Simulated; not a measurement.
In DFT-PBE with PAW potentials, HfSiO$_{4}$ in the tetragonal phase (I4_1/amd; Hf on 4a, Si on 4b, O on 16h) relaxes to a = 6.647 Å, c = 6.015 Å. Si has 4 nearest neighbours from 1.64 Å (tetrahedral). Its formation energy from the elements is -3.12 eV/atom, with no fitted shifts.

It is gapped at this level: 5.31 eV (indirect). Gap from PBE with spin–orbit coupling: 5.30 eV. Electrons at the band edge weigh 1.3, 6.8, 21 mₑ (principal values). The hole mass is 1.7, 1.7, 9.5 mₑ (principal values).

An equation-of-state fit gives a bulk modulus of 207 GPa.

Symmetry was held in the PBE relaxation. The run is not spin-polarised. The references are the lowest solids computed at this level, not always the standard phases (solids in place of the gases). Spin–orbit coupling is left out wherever it is not named.

Potentials: the earlier of the program's two PAW sets.
